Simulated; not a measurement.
Crystals of one structure type (zinc blende), relaxed and computed with LDA (plane waves, PAW).

| crystal | a (Å) | gap (eV) | B₀ by P(V) fit (GPa) | K_Hill (GPa) | ΔH_f (eV/atom) | G_Hill (GPa) |
|---|---|---|---|---|---|---|
| BP | 4.491 | 1.14 | 175 | 176 | -0.45 | 169 |
| GaP | 5.391 | 1.38 | 89.9 | 90.1 | -0.41 | 56.0 |
| InP | 5.827 | 0.58 | 71.2 | 71.3 | -0.21 | 34.0 |
| InSb | 6.450 | none | 46.4 | 46.4 | -0.09 | 22.1 |

All cells were relaxed under the symmetry of their starts (and spin orders); stability against distortions was not tested throughout. Spin–orbit coupling is left out wherever it is not named.

Potentials: the later of the program's two PAW sets.

Formation energies count from the lowest solids of the elements computed at the same level, not from gases.
